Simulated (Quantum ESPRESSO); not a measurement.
```
CELL_PARAMETERS angstrom
      0.00000     4.41783     4.41783
      4.41783     0.00000     4.41783
      4.41783     4.41783     0.00000
ATOMIC_POSITIONS crystal
  Cs 0.75000 0.75000 0.75000
  Cs 0.25000 0.25000 0.25000
  Na 0.50000 0.50000 0.50000
  Ga 0.00000 0.00000 0.00000
  F  0.77912 0.22088 0.22088
  F  0.22088 0.77912 0.77912
  F  0.22088 0.77912 0.22088
  F  0.77912 0.22088 0.77912
  F  0.22088 0.22088 0.77912
  F  0.77912 0.77912 0.22088
```
Geometry: a computed entry of the Materials Project; it was not checked against measured cells. It is Cs2NaGaF6 in Fm-3m; whether this form has been observed was not checked. Stability against distortions was not tested.

A lattice sum over point charges, one formal value an element (Cs +1, Na +1, Ga +3, F -1), with no Sternheimer factor, costs far less than a self-consistent run. Taken along the main axis of each site's self-consistent tensor, it gives:

```
site                         V along that axis, point charges (a.u.)
---------------------------  ---------------------------------------
F (atoms 5, 6, 7, 8, 9, 10)                                    0.102
```

Problem. How do the values of the PAW reconstruction of the field gradient on a scalar-relativistic PBE ground state (a modified build of Quantum ESPRESSO, JTH datasets) compare?

Solution. 
```csv
site,"Vzz, PAW (a.u.)",PAW over point charges
F,1.046,10
```
  Cores are frozen. Against all-electron runs on small test molecules, this scheme's |Vzz| missed by −6 to +4 % (−29 % in KF) on F.
